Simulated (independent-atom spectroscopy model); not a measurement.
**X-ray reflectivity of HfO₂ / ZrO₂ / InP**

Calculated: specular X-ray reflectivity by Parratt recursion with Névot-Croce roughness and Henke factors; no beam divergence or background; θ is the grazing angle of incidence, not 2θ. Photon energy 8047.8 eV; layers from the top.

```
layer  density (g/cm³)  thickness (nm)  roughness of its top (nm)
 HfO₂              9.6            1.65                       0.13
 ZrO₂             5.12            43.9                       0.55
  InP             4.81       substrate                       0.96
```

(θ (°), log₁₀ R): (0.070, -0.01), (0.090, -0.01), (0.110, -0.02), (0.130, -0.02), (0.150, -0.02), (0.170, -0.03), (0.190, -0.03), (0.210, -0.04), (0.230, -0.05), (0.250, -0.06), (0.270, -0.07), (0.290, -0.10), (0.310, -0.19), (0.330, -0.55), (0.350, -0.73), (0.370, -0.95), (0.390, -0.99), (0.410, -1.18), (0.430, -1.28), (0.450, -1.30), (0.470, -1.42), (0.490, -1.54), (0.510, -1.56), (0.530, -1.59), (0.550, -1.70), (0.570, -1.78), (0.590, -1.79), (0.610, -1.82), (0.630, -1.90), (0.650, -1.98), (0.670, -2.00), (0.690, -2.01), (0.710, -2.07), (0.730, -2.14), (0.750, -2.18), (0.770, -2.18), (0.790, -2.22), (0.810, -2.28), (0.830, -2.33), (0.850, -2.34), (0.870, -2.36), (0.890, -2.41), (0.910, -2.47), (0.930, -2.50), (0.950, -2.51), (0.970, -2.54), (0.990, -2.59), (1.010, -2.63), (1.030, -2.65), (1.050, -2.67), (1.070, -2.70), (1.090, -2.75), (1.110, -2.78), (1.130, -2.80), (1.150, -2.82), (1.170, -2.86), (1.190, -2.91), (1.210, -2.93), (1.230, -2.95), (1.250, -2.98)

The reflectivity stays below one half from 0.33° on. Away from its ends the grid shows no minima deeper than 0.02 in log₁₀ R, and log₁₀ R is -3.0 at 1.25°.
